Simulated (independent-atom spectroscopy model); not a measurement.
# Rb₂HfF₆: electron backscattering and penetration

Material: Rb₂HfF₆, density 4.905 g/cm³ (from a cell in the Crystallography Open Database). Simulated by single-scattering Monte Carlo in a thick homogeneous target (6000 tracks per energy, so values carry statistical noise): Dirac partial-wave elastic cross sections of free atoms and continuous slowing down by the Joy-Luo formula, without straggling or secondary electrons. Tracks are followed down to 3 % of the beam energy or 100 eV, whichever is larger.

Input settings:

```yaml
task: "sem"
elements: ["Rb", "Hf", "F"]
counts: [2, 1, 6]
density: 4.905   # g/cm^3
beam_energy: [7, 10, 50]   # keV
tilt: 45   # deg
```

Beam tilt 45° from the normal.

```csv
beam (keV),backscatter coefficient,mean exit energy / beam energy,depth holding 99 % of tracks (nm),median deposition depth (nm),radius holding 90 % of exits (nm)
7,0.41,0.74,340,91,200
10,0.43,0.75,590,160,360
50,0.46,0.76,8300,2300,5000
```

Run: 1.8 s of CPU time on 1 thread of Intel(R) Xeon(R) Processor @ 2.60GHz (shared host), peak memory 0.87 GiB.
